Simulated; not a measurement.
According to the unnamed program at the HSE06 level (PAW), InP in the hexagonal phase (P6_3mc; In on 2a, In on 2b, P on 2a, P on 2b) relaxes to a = 4.171 Å, c = 13.643 Å. In on 2a has 4 nearest neighbours from 2.55 Å (tetrahedral); In on 2b has 4 nearest neighbours from 2.56 Å (tetrahedral); P on 2a has 4 nearest neighbours from 2.55 Å (tetrahedral); P on 2b has 4 nearest neighbours from 2.55 Å (tetrahedral).

It is gapped at this level: 1.41 eV (direct). The valence maximum lies at Γ and the conduction minimum at Γ.

The bulk modulus is 69.2 GPa. Bader charges are In +0.98 to +0.99, P -0.99 e.

The cell is a constructed one: a structure type filled with these elements; the Crystallography Open Database copy checked does not list it. It is not the phase usual at ambient conditions (space group No. 216). The HSE06 relaxation kept the symmetry of its start; whether a distortion lowers the energy is not shown. The hybrid was solved on a coarse mesh, the path and, where they were found, the r²SCAN edge points; its band edges are the extreme levels among these. Scalar-relativistic: spin–orbit coupling is off unless named, which matters more the heavier the elements.

Potentials: the later of the program's two PAW sets.
